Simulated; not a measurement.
Relaxed-ion elastic tensor of NaYS2 in space group R-3m (No. 166; Na on 3a, Y on 3b, S on 6c) in GPa (Voigt order), r²SCAN (plane waves, PAW); density 3.23 g/cm³, 22.65 Å³ per atom.

```tsv
	1	2	3	4	5	6
1	115	29.2	24.1	4.2	0.0	0.0
2	29.2	115	24.1	-4.2	0.0	0.0
3	24.1	24.1	71.3	0.0	0.0	0.0
4	4.2	-4.2	0.0	27.4	0.0	0.0
5	0.0	0.0	0.0	0.0	27.4	4.2
6	0.0	0.0	0.0	0.0	4.2	42.8
```

Problem. Is the crystal mechanically stable?

Solution. Yes: the smallest eigenvalue of C is 26.3 GPa.

Problem. Work out the Voigt, Reuss and Hill averages.

Solution. K_V = 50.6, K_R = 47.8, K_H = 49.2; G_V = 34.4, G_R = 32.3, G_H = 33.3 GPa.

Problem. Give Young's modulus, Poisson's ratio, Pugh's ratio and the universal anisotropy index.

Solution. E = 9KG/(3K + G) = 81.6 GPa; ν = 0.22; K/G = 1.48 (brittle by the Pugh limit of 1.75); A_U = 5G_V/G_R + K_V/K_R − 6 = 0.39.

Problem. Estimate the sound speeds and the Debye temperature.

Solution. v_l = √((K + 4G/3)/ρ) = 5390 m/s, v_t = √(G/ρ) = 3220 m/s, mean 3560 m/s; Θ = (h/k)(3n/4πV)^(1/3) v_m = 374 K.

Problem. How much does each axis shrink under pressure?

Solution. Linear compressibilities β_i = Σ_j S_ij (j = 1 to 3): x 5.2, y 5.2, z 11 per TPa.

The first step of the workflow began from a Materials Project structure, measured or hypothetical; the Crystallography Open Database files this formula in space group No. 166, but the cells were not matched. Whether it is the stable phase at ambient conditions was not checked. The cell was relaxed with r²SCAN under the symmetry of its start; its stability against distortions is not shown here. The run is not spin-polarised.

Potentials: the later of the program's two PAW sets.
